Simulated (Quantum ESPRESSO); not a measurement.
# Band energies of K2Se

```xyz
3
Lattice="0.0000 3.8043 3.8043 3.8043 0.0000 3.8043 3.8043 3.8043 0.0000" Properties=species:S:1:pos:R:3 pbc="T T T"
K      1.9021     1.9021     1.9021
K      5.7064     5.7064     5.7064
Se     0.0000     0.0000     0.0000
```

PBE (stringent potentials; Quantum ESPRESSO, PseudoDojo norm-conserving, 104 Ry, no spin-orbit coupling); path ΓXWKΓLUWLK,UX; energies in eV from the valence-band maximum.

| k (1/Å) | point | band 17 | band 18 | band 19 | band 20 | band 21 | band 22 | band 23 | band 24 |
|---|---|---|---|---|---|---|---|---|---|
| 0.00 | Γ | -12.69 | -10.04 | -0.16 | -0.16 | -0.16 | 2.22 | 5.33 | 5.33 |
| 0.24 |  | -12.68 | -9.99 | -0.37 | -0.13 | -0.13 | 2.79 | 5.14 | 5.48 |
| 0.47 |  | -12.67 | -9.90 | -0.65 | -0.06 | -0.06 | 3.71 | 4.87 | 5.84 |
| 0.71 |  | -12.65 | -9.83 | -0.77 | -0.01 | -0.01 | 3.46 | 5.10 | 6.16 |
| 0.83 | X | -12.63 | -9.82 | -0.79 | 0.00 | 0.00 | 3.39 | 5.00 | 6.43 |
| 0.96 |  | -12.64 | -9.82 | -0.74 | -0.06 | -0.01 | 3.45 | 5.08 | 6.36 |
| 1.24 | W | -12.65 | -9.82 | -0.41 | -0.41 | -0.02 | 3.63 | 5.60 | 5.60 |
| 1.53 | K | -12.64 | -9.82 | -0.59 | -0.23 | -0.01 | 3.65 | 5.22 | 6.23 |
| 1.73 |  | -12.65 | -9.84 | -0.46 | -0.34 | -0.03 | 4.00 | 5.17 | 5.80 |
| 1.92 |  | -12.67 | -9.90 | -0.54 | -0.17 | -0.07 | 3.88 | 5.12 | 5.42 |
| 2.11 |  | -12.68 | -9.97 | -0.42 | -0.13 | -0.12 | 3.03 | 5.30 | 5.36 |
| 2.31 |  | -12.69 | -10.03 | -0.20 | -0.15 | -0.15 | 2.33 | 5.32 | 5.34 |
| 2.41 | Γ | -12.69 | -10.04 | -0.16 | -0.16 | -0.16 | 2.22 | 5.33 | 5.33 |
| 2.51 |  | -12.69 | -10.03 | -0.21 | -0.15 | -0.15 | 2.34 | 5.33 | 5.33 |
| 2.71 |  | -12.71 | -9.97 | -0.45 | -0.11 | -0.11 | 3.08 | 5.37 | 5.37 |
| 3.02 |  | -12.77 | -9.87 | -0.66 | -0.05 | -0.05 | 4.32 | 5.10 | 5.55 |
| 3.12 | L | -12.79 | -9.86 | -0.67 | -0.04 | -0.04 | 4.63 | 4.76 | 5.57 |
| 3.22 |  | -12.75 | -9.86 | -0.66 | -0.07 | -0.04 | 4.60 | 4.71 | 5.61 |
| 3.43 |  | -12.67 | -9.84 | -0.55 | -0.24 | -0.02 | 4.01 | 5.16 | 5.89 |
| 3.63 | U | -12.64 | -9.82 | -0.59 | -0.23 | -0.01 | 3.65 | 5.22 | 6.23 |
| 3.92 | W | -12.65 | -9.82 | -0.41 | -0.41 | -0.02 | 3.63 | 5.60 | 5.60 |
| 4.09 |  | -12.66 | -9.82 | -0.47 | -0.35 | -0.02 | 3.77 | 5.46 | 5.69 |
| 4.25 |  | -12.70 | -9.84 | -0.58 | -0.20 | -0.03 | 4.16 | 5.05 | 5.81 |
| 4.42 |  | -12.76 | -9.86 | -0.66 | -0.06 | -0.04 | 4.64 | 4.68 | 5.60 |
| 4.50 | L | -12.79 | -9.86 | -0.67 | -0.04 | -0.04 | 4.63 | 4.76 | 5.57 |
| 4.59 |  | -12.76 | -9.86 | -0.66 | -0.06 | -0.04 | 4.64 | 4.68 | 5.60 |
| 4.76 |  | -12.69 | -9.84 | -0.58 | -0.20 | -0.03 | 4.15 | 5.05 | 5.81 |
| 4.92 |  | -12.65 | -9.82 | -0.54 | -0.28 | -0.01 | 3.76 | 5.25 | 6.09 |
| 5.01 | K | -12.64 | -9.82 | -0.59 | -0.23 | -0.01 | 3.65 | 5.22 | 6.23 |
| 5.01 | U | -12.64 | -9.82 | -0.59 | -0.23 | -0.01 | 3.65 | 5.22 | 6.23 |
| 5.30 | X | -12.63 | -9.82 | -0.79 | 0.00 | 0.00 | 3.39 | 5.00 | 6.43 |

The PBE gap is indirect, 2.22 eV, from X to Γ; the smallest direct gap is 2.38 eV. Another valence extremum on the path lies within 0.02 eV, too close to call.

Spin-orbit splittings are left out.

Geometry relaxed with PBEsol.
